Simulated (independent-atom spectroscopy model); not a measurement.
**X-ray reflectivity of Be / WSe₂ / Al₂O₃**

Model calculation of the specular X-ray reflectivity by Parratt recursion with Névot-Croce roughness and Henke factors; no beam divergence or background; θ is the grazing angle of incidence, not 2θ. Photon energy 17479.3 eV; layers from the top.

| layer | density (g/cm³) | thickness (nm) | roughness of its top (nm) |
| --- | --- | --- | --- |
| Be | 1.74 | 34.2 | 0.5 |
| WSe₂ | 8.89 | 10.8 | 0.53 |
| Al₂O₃ | 3.95 | substrate | 0.89 |

(θ (°), log₁₀ R): (0.060, 0.00), (0.070, 0.00), (0.080, 0.00), (0.090, -0.01), (0.100, -0.06), (0.110, -0.03), (0.120, -0.05), (0.130, -0.09), (0.140, -0.13), (0.150, -0.14), (0.160, -0.19), (0.170, -0.30), (0.180, -0.41), (0.190, -0.47), (0.200, -0.57), (0.210, -0.80), (0.220, -1.14), (0.230, -1.38), (0.240, -1.55), (0.250, -1.81), (0.260, -2.12), (0.270, -2.31), (0.280, -2.42), (0.290, -2.28), (0.300, -2.00), (0.310, -1.88), (0.320, -1.94), (0.330, -2.13), (0.340, -2.27), (0.350, -2.23), (0.360, -2.22), (0.370, -2.37), (0.380, -2.69), (0.390, -3.12), (0.400, -3.27), (0.410, -3.17), (0.420, -3.11), (0.430, -3.09), (0.440, -3.17), (0.450, -3.34), (0.460, -3.36), (0.470, -3.11), (0.480, -2.95), (0.490, -2.96), (0.500, -3.13), (0.510, -3.35), (0.520, -3.35), (0.530, -3.25), (0.540, -3.27), (0.550, -3.46), (0.560, -3.82), (0.570, -4.15), (0.580, -4.06), (0.590, -3.89), (0.600, -3.82), (0.610, -3.88), (0.620, -4.07), (0.630, -4.28), (0.640, -4.14), (0.650, -3.89)

The reflectivity stays below one half from 0.18° on. Away from its ends the grid shows 8 minima deeper than 0.02 in log₁₀ R, and log₁₀ R is -3.9 at 0.65°.
